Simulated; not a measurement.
A starting guess for GaAs:

```
CELL_PARAMETERS angstrom
      0.00000     2.55294     2.55294
      2.55294     0.00000     2.55294
      2.55294     2.55294     0.00000
ATOMIC_POSITIONS crystal
  As 0.00000 0.00000 0.00000
  Ga 0.50000 0.50000 0.50000
```

**Question.** What pressure does the unnamed program at the r²SCAN level (PAW) find here?

**Answer.** 14.4 GPa.

**Question.** Cell and atoms are relaxed under the start's symmetry. What changes?

**Answer.** The volume grows by 13.6 % and the energy changes by -90 meV/atom; space group Fm-3m. Structure at the end of this first relaxation, on a coarse k-mesh:
```
CELL_PARAMETERS angstrom
      0.00000     2.66415     2.66415
      2.66415     0.00000     2.66415
      2.66415     2.66415     0.00000
ATOMIC_POSITIONS crystal
  As 0.00000 0.00000 0.00000
  Ga 0.50000 0.50000 0.50000
```

The cell is a constructed one: a structure type filled with these elements; neither database checked (COD, Materials Project) lists it. It is not the phase usual at ambient conditions (space group No. 216). The r²SCAN relaxation kept the symmetry of its start; its stability against distortions is not shown here.

Potentials: the later of the program's two PAW sets.
